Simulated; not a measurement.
Here is the system:

Relaxed hypothetical BiB (zinc blende):

```
BiB
1.0
    0.00000     2.72781     2.72781
    2.72781     0.00000     2.72781
    2.72781     2.72781     0.00000
Bi B
1 1
Cartesian
  4.09172   4.09172   4.09172
  0.00000   0.00000   0.00000
```

The atoms are displaced by Q × the pattern below (from a DFPT mode at Γ, largest move 1; Q in Å), at fixed cell. It is one choice among 3 degenerate patterns.

| atom | x | y | z |
|---|---|---|---|
| Bi1 | 0.000 | 0.000 | -0.052 |
| B2 | 0.000 | 0.000 | 1.000 |

The numbers are results of PBEsol (plane waves to 420 eV, PAW, scalar-relativistic), not measurements. k mesh 10×10×10 (Γ-centred), Fermi-Dirac smearing 0.05 eV. E stands for the smeared free energy. BiB was placed on the zincblende prototype; in this space group it isn't among the measured cells at hand, so it is a hypothetical phase, unless it forms under other conditions. BiB was relaxed with its symmetry unable to fall. Spin-orbit coupling is left out, though Bi is heavy. ΔE is measured from the undisplaced structure.

The scan covers Q from -0.100 to 0.100 Å in 13 points.

Question: Which space group does the distorted structure have?

Answer: Imm2 (No. 44), lowered from F-43m.

Question: Is the energy the same for equal positive and negative displacements?

Answer: Even: the same for both signs.

Question: What is the energy change at Q = 0.100 Å?

Answer: 58.0 meV/cell.

Question: What harmonic wavenumber does the curvature at Q = 0 give?

Answer: 530 cm⁻¹.

(For displaced atoms, the force is minus the slope of the energy, and its curvature is a force constant, which sets phonon frequencies.)
